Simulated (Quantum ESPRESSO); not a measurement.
Ti4O6NF, one run as intended and one with a planted mistake

Simulated, not a measurement. The program is pw.x of Quantum ESPRESSO 7.5 (plane-wave density functional theory). The cell is made up: 12 atoms on a fluorite lattice, with randomly drawn elements, strain and displacements, not relaxed. PseudoDojo standard norm-conserving files (v0.5 for PBE, v0.4.1 for LDA and PBEsol) set the functional; there is no spin polarisation, spin-orbit coupling or dispersion term, and the masses in the input are unused placeholders.

Intended input:

```
&control calculation='scf', pseudo_dir='./dojo.nc.sr.pbe.v0_5.standard.upf', outdir='./o', disk_io='low', tprnfor=.true., tstress=.true. /
&system ibrav=0, nat=12, ntyp=4, nbnd=54, ecutwfc=84.00895049, nosym=.true., tot_charge=0,
 occupations='smearing', smearing='fd', degauss=0.0018374661
/
&electrons conv_thr=7.350e-09, electron_maxstep=60, /
ATOMIC_SPECIES
F 1.0 F.upf
N 1.0 N.upf
O 1.0 O.upf
Ti 1.0 Ti.upf
CELL_PARAMETERS angstrom
4.8865 -0.0125 -0.036
-0.0125 4.8799 0.0067
-0.036 0.0067 4.7732
ATOMIC_POSITIONS angstrom
Ti 0.0212 0.0122 -0.0033
Ti -0.0068 2.4729 2.3617
Ti 2.4551 0.0315 2.3506
Ti 2.4396 2.4494 -0.0397
O 1.2442 1.3108 1.2732
O 1.1833 1.2367 3.5228
O 1.2778 3.6769 1.2233
O 1.2201 3.739 3.5309
O 3.6299 1.2949 1.2017
O 3.6111 1.206 3.551
N 3.6664 3.7022 1.1542
F 3.6161 3.707 3.558
K_POINTS automatic
5 5 5 1 1 1
```

The log is shortened where brackets say so; the opening notice, blank lines, dates and the lines on written files are dropped, and the path of the files is cut. It prints rydbergs, bohrs and kilobars, and counts compression as positive stress. Where no state is partly filled, the Fermi energy that it prints is only some level between the filled and the empty states on the mesh, and need not lie in the true gap.

Log of the intended run:

```
     Program PWSCF v.7.5
     Parallel version (MPI & OpenMP), running on       4 processor cores
     Number of MPI processes:                 4
     Threads/MPI process:                     1
     [start-up lines left out]
     bravais-lattice index     =            0
     lattice parameter (alat)  =       9.2344  a.u.
     unit-cell volume          =     768.0461 (a.u.)^3
     number of atoms/cell      =           12
     number of atomic types    =            4
     number of electrons       =        96.00
     number of Kohn-Sham states=           54
     kinetic-energy cutoff     =      84.0090  Ry
     charge density cutoff     =     336.0358  Ry
     scf convergence threshold =      7.3E-09
     mixing beta               =       0.7000
     number of iterations used =            8  plain     mixing
     Exchange-correlation= PBE
                           (   1   4   3   4   0   0   0)
     [axes and pseudopotential details left out]
   Cartesian axes
     site n.     atom                  positions (alat units)
         1        Ti     tau(   1) = (   0.0043384   0.0024966  -0.0006753  )
         2        Ti     tau(   2) = (  -0.0013915   0.5060523   0.4832965  )
         3        Ti     tau(   3) = (   0.5024098   0.0064461   0.4810250  )
         4        Ti     tau(   4) = (   0.4992379   0.5012433  -0.0081242  )
         5        O      tau(   5) = (   0.2546121   0.2682411   0.2605467  )
         6        O      tau(   6) = (   0.2421496   0.2530773   0.7209031  )
         7        O      tau(   7) = (   0.2614880   0.7524380   0.2503352  )
         8        O      tau(   8) = (   0.2496803   0.7651461   0.7225607  )
         9        O      tau(   9) = (   0.7428199   0.2649873   0.2459150  )
        10        O      tau(  10) = (   0.7389727   0.2467949   0.7266739  )
        11        N      tau(  11) = (   0.7502893   0.7576154   0.2361946  )
        12        F      tau(  12) = (   0.7399959   0.7585976   0.7281064  )
     number of k points=    63  Fermi-Dirac smearing, width (Ry)=  0.0018
                       cart. coord. in units 2pi/alat
        k(    1) = (   0.1010183   0.1002556   0.1029979), wk =   0.0320000
        k(    2) = (   0.1025262   0.0999784   0.3077633), wk =   0.0320000
     [further k points left out]
     Dense  grid:    79875 G-vectors     FFT dimensions: (  54,  54,  54)
     Estimated max dynamical RAM per process >     256.77 MB
     Estimated total dynamical RAM >     968.56 MB
     Initial potential from superposition of free atoms
     starting charge      95.9936, renormalised to      96.0000
     Starting wfcs are   72 randomized atomic wfcs
     total cpu time spent up to now is        3.2 secs
     per-process dynamical memory:   206.3 Mb
     Self-consistent Calculation
     iteration #  1     ecut=    84.01 Ry     beta= 0.70
     Davidson diagonalization with overlap
     ethr =  1.00E-02,  avg # of iterations =  2.0
     total cpu time spent up to now is        8.1 secs
     total energy              =    -740.84930826 Ry
     estimated scf accuracy    <       6.33885352 Ry
     iteration #  2     ecut=    84.01 Ry     beta= 0.70
     Davidson diagonalization with overlap
     ethr =  6.60E-03,  avg # of iterations =  8.4
     total cpu time spent up to now is       18.6 secs
     total energy              =    -732.53988091 Ry
     estimated scf accuracy    <      91.20649523 Ry
     [iterations 3 to 20 left out]
     iteration # 21     ecut=    84.01 Ry     beta= 0.70
     Davidson diagonalization with overlap
     ethr =  1.33E-10,  avg # of iterations =  4.5
     total cpu time spent up to now is      147.2 secs
     total energy              =    -744.39477535 Ry
     estimated scf accuracy    <       0.00000004 Ry
     iteration # 22     ecut=    84.01 Ry     beta= 0.70
     Davidson diagonalization with overlap
     ethr =  4.54E-11,  avg # of iterations =  5.3
     total cpu time spent up to now is      154.0 secs
     End of self-consistent calculation
     [lines on levels left out]
     the Fermi energy is    12.6038 ev
!    total energy              =    -744.39477536 Ry
     estimated scf accuracy    <          4.7E-09 Ry
     smearing contrib. (-TS)   =      -0.00000000 Ry
     internal energy E=F+TS    =    -744.39477536 Ry
     The total energy is F=E-TS. E is the sum of the following terms:
     one-electron contribution =    -187.58284603 Ry
     hartree contribution      =     148.23666068 Ry
     xc contribution           =    -137.17419370 Ry
     ewald contribution        =    -567.87439631 Ry
     convergence has been achieved in  22 iterations
     Forces acting on atoms (cartesian axes, Ry/au):
     atom    1 type  4   force =     0.02318763    0.02080189    0.08473636
     atom    2 type  4   force =     0.02876722   -0.02301706   -0.08175946
     atom    3 type  4   force =    -0.02880709    0.03292152   -0.08054456
     atom    4 type  4   force =    -0.02809707   -0.02879454    0.08917207
     atom    5 type  3   force =    -0.01909718   -0.02516742   -0.06629106
     atom    6 type  3   force =    -0.00695176    0.02567558    0.05875079
     atom    7 type  3   force =    -0.02721870    0.01125940   -0.03856472
     atom    8 type  3   force =    -0.02262423   -0.01669095    0.04490312
     atom    9 type  3   force =     0.02081586   -0.00849992   -0.02206022
     atom   10 type  3   force =     0.01433335    0.01682552    0.02549994
     atom   11 type  2   force =     0.02783944    0.01953981   -0.00866541
     atom   12 type  1   force =     0.01785253   -0.02485382   -0.00517686
     Total force =     0.230659     Total SCF correction =     0.000257
     Computing stress (Cartesian axis) and pressure
          total   stress  (Ry/bohr**3)                   (kbar)     P=       18.64
  -0.00016220   0.00002519   0.00003811          -23.86        3.71        5.61
   0.00002519  -0.00010479  -0.00001431            3.71      -15.42       -2.10
   0.00003811  -0.00001431   0.00064705            5.61       -2.10       95.18
     init_run     :      3.02s CPU      3.13s WALL (       1 calls)
     electrons    :    150.44s CPU    150.77s WALL (       1 calls)
     forces       :      1.12s CPU      1.13s WALL (       1 calls)
     stress       :      3.68s CPU      3.68s WALL (       1 calls)
     [timing details left out]
     PWSCF        :   2m38.36s CPU   2m38.83s WALL
     JOB DONE.
```

A second run has one planted mistake: the smearing is too wide. The input lines that differ, file-writing options aside:

```
- &system ibrav=0, nat=12, ntyp=4, nbnd=54, ecutwfc=84.00895049, nosym=.true., tot_charge=0,
+ &system ibrav=0, nat=12, ntyp=4, nbnd=72, ecutwfc=84.00895049, nosym=.true., tot_charge=0,
-  occupations='smearing', smearing='fd', degauss=0.0018374661
+  occupations='smearing', smearing='fd', degauss=0.0286644713
```

Its log:

```
     Program PWSCF v.7.5
     Parallel version (MPI & OpenMP), running on       4 processor cores
     Number of MPI processes:                 4
     Threads/MPI process:                     1
     [start-up lines left out]
     bravais-lattice index     =            0
     lattice parameter (alat)  =       9.2344  a.u.
     unit-cell volume          =     768.0461 (a.u.)^3
     number of atoms/cell      =           12
     number of atomic types    =            4
     number of electrons       =        96.00
     number of Kohn-Sham states=           72
     kinetic-energy cutoff     =      84.0090  Ry
     charge density cutoff     =     336.0358  Ry
     scf convergence threshold =      7.3E-09
     mixing beta               =       0.7000
     number of iterations used =            8  plain     mixing
     Exchange-correlation= PBE
                           (   1   4   3   4   0   0   0)
     [axes and pseudopotential details left out]
   Cartesian axes
     site n.     atom                  positions (alat units)
         1        Ti     tau(   1) = (   0.0043384   0.0024966  -0.0006753  )
         2        Ti     tau(   2) = (  -0.0013915   0.5060523   0.4832965  )
         3        Ti     tau(   3) = (   0.5024098   0.0064461   0.4810250  )
         4        Ti     tau(   4) = (   0.4992379   0.5012433  -0.0081242  )
         5        O      tau(   5) = (   0.2546121   0.2682411   0.2605467  )
         6        O      tau(   6) = (   0.2421496   0.2530773   0.7209031  )
         7        O      tau(   7) = (   0.2614880   0.7524380   0.2503352  )
         8        O      tau(   8) = (   0.2496803   0.7651461   0.7225607  )
         9        O      tau(   9) = (   0.7428199   0.2649873   0.2459150  )
        10        O      tau(  10) = (   0.7389727   0.2467949   0.7266739  )
        11        N      tau(  11) = (   0.7502893   0.7576154   0.2361946  )
        12        F      tau(  12) = (   0.7399959   0.7585976   0.7281064  )
     number of k points=    63  Fermi-Dirac smearing, width (Ry)=  0.0287
                       cart. coord. in units 2pi/alat
        k(    1) = (   0.1010183   0.1002556   0.1029979), wk =   0.0320000
        k(    2) = (   0.1025262   0.0999784   0.3077633), wk =   0.0320000
     [further k points left out]
     Dense  grid:    79875 G-vectors     FFT dimensions: (  54,  54,  54)
     Estimated max dynamical RAM per process >     314.83 MB
     Estimated total dynamical RAM >       1.17 GB
     Initial potential from superposition of free atoms
     starting charge      95.9936, renormalised to      96.0000
     Starting wfcs are   72 randomized atomic wfcs
     total cpu time spent up to now is        3.3 secs
     per-process dynamical memory:   254.2 Mb
     Self-consistent Calculation
     iteration #  1     ecut=    84.01 Ry     beta= 0.70
     Davidson diagonalization with overlap
     ethr =  1.00E-02,  avg # of iterations =  7.0
     total cpu time spent up to now is       11.6 secs
     total energy              =    -740.84594892 Ry
     estimated scf accuracy    <       6.34643316 Ry
     iteration #  2     ecut=    84.01 Ry     beta= 0.70
     Davidson diagonalization with overlap
     ethr =  6.61E-03,  avg # of iterations =  2.0
     total cpu time spent up to now is       20.2 secs
     total energy              =    -730.83811662 Ry
     estimated scf accuracy    <     106.17598612 Ry
     [iterations 3 to 18 left out]
     iteration # 19     ecut=    84.01 Ry     beta= 0.70
     Davidson diagonalization with overlap
     ethr =  4.73E-11,  avg # of iterations =  2.0
     total cpu time spent up to now is      129.1 secs
     total energy              =    -744.42775370 Ry
     estimated scf accuracy    <       0.00000002 Ry
     iteration # 20     ecut=    84.01 Ry     beta= 0.70
     Davidson diagonalization with overlap
     ethr =  2.46E-11,  avg # of iterations =  1.0
     total cpu time spent up to now is      134.8 secs
     End of self-consistent calculation
     [lines on levels left out]
     the Fermi energy is    12.3167 ev
!    total energy              =    -744.42775370 Ry
     estimated scf accuracy    <          4.5E-10 Ry
     smearing contrib. (-TS)   =      -0.10715723 Ry
     internal energy E=F+TS    =    -744.32059647 Ry
     The total energy is F=E-TS. E is the sum of the following terms:
     one-electron contribution =    -187.71796505 Ry
     hartree contribution      =     148.46545732 Ry
     xc contribution           =    -137.19369244 Ry
     ewald contribution        =    -567.87439631 Ry
     convergence has been achieved in  20 iterations
     Forces acting on atoms (cartesian axes, Ry/au):
     atom    1 type  4   force =     0.03199936    0.03124373    0.06732532
     atom    2 type  4   force =     0.03447098   -0.02875103   -0.06465726
     atom    3 type  4   force =    -0.03563356    0.03933481   -0.06551251
     atom    4 type  4   force =    -0.03417567   -0.03350034    0.07228994
     atom    5 type  3   force =    -0.01887480   -0.02501795   -0.06402572
     atom    6 type  3   force =    -0.00673520    0.02238696    0.05681487
     atom    7 type  3   force =    -0.02532439    0.01235557   -0.03825365
     atom    8 type  3   force =    -0.02215932   -0.01743500    0.04299583
     atom    9 type  3   force =     0.02110773   -0.00905465   -0.02230012
     atom   10 type  3   force =     0.01475264    0.01760709    0.02427323
     atom   11 type  2   force =     0.02277664    0.01551581   -0.00419589
     atom   12 type  1   force =     0.01779559   -0.02468500   -0.00475405
     Total force =     0.212079     Total SCF correction =     0.000065
     Computing stress (Cartesian axis) and pressure
          total   stress  (Ry/bohr**3)                   (kbar)     P=       35.02
  -0.00006988   0.00003166   0.00004121          -10.28        4.66        6.06
   0.00003166  -0.00001532  -0.00001954            4.66       -2.25       -2.87
   0.00004121  -0.00001954   0.00079939            6.06       -2.87      117.59
     init_run     :      3.10s CPU      3.22s WALL (       1 calls)
     electrons    :    128.41s CPU    131.57s WALL (       1 calls)
     forces       :      1.36s CPU      1.36s WALL (       1 calls)
     stress       :      4.50s CPU      4.50s WALL (       1 calls)
     [timing details left out]
     PWSCF        :   2m17.42s CPU   2m20.74s WALL
     JOB DONE.
```

|  | intended run | run with the mistake |
| --- | --- | --- |
| free energy (eV) | -10128.007 | -10128.456 |
| smearing term -TS (eV) | 0.0000 | -1.4579 |
| pressure (GPa) | 1.86 | 3.50 |
| largest force component (eV/Å) | 2.293 | 1.859 |
| largest change of a force component (eV/Å) |  | 0.448 |
| iterations | 22 | 20 |

For scale, a rerun of the intended cell at a cutoff of 1437 eV and k mesh 7 x 7 x 7 moved values by no more than 0.002 eV in energy, 0.05 GPa in stress and 0.006 eV/Å in force. The number of bands, nbnd, was set by rule from the electron count and the smearing, so it follows the mistake.